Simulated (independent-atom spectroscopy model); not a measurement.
## X-ray reflectivity of HfN / GaAs

Model calculation of the specular X-ray reflectivity by Parratt recursion with Névot-Croce roughness and Henke factors; no beam divergence or background; θ is the grazing angle of incidence, not 2θ. Photon energy 8047.8 eV; layers from the top.

| layer | density (g/cm³) | thickness (nm) | roughness of its top (nm) |
| --- | --- | --- | --- |
| HfN | 13.25 | 7.43 | 0.9 |
| GaAs | 5.32 | substrate | 0.43 |

(θ (°), log₁₀ R): (0.100, -0.02), (0.150, -0.02), (0.200, -0.03), (0.250, -0.05), (0.300, -0.07), (0.350, -0.14), (0.400, -0.23), (0.450, -0.37), (0.500, -0.56), (0.550, -0.82), (0.600, -1.17), (0.650, -1.64), (0.700, -2.31), (0.750, -3.23), (0.800, -2.85), (0.850, -2.51), (0.900, -2.40), (0.950, -2.42), (1.000, -2.51), (1.050, -2.68), (1.100, -2.93), (1.150, -3.28), (1.200, -3.78), (1.250, -4.54), (1.300, -4.59), (1.350, -4.11), (1.400, -3.88), (1.450, -3.80), (1.500, -3.80), (1.550, -3.88), (1.600, -4.00), (1.650, -4.18), (1.700, -4.39), (1.750, -4.62), (1.800, -4.81), (1.850, -4.90), (1.900, -4.90), (1.950, -4.88), (2.000, -4.88), (2.050, -4.91)

The reflectivity stays below one half from 0.45° on. Away from its ends the grid shows 3 minima deeper than 0.02 in log₁₀ R, and log₁₀ R is -4.9 at 2.05°.
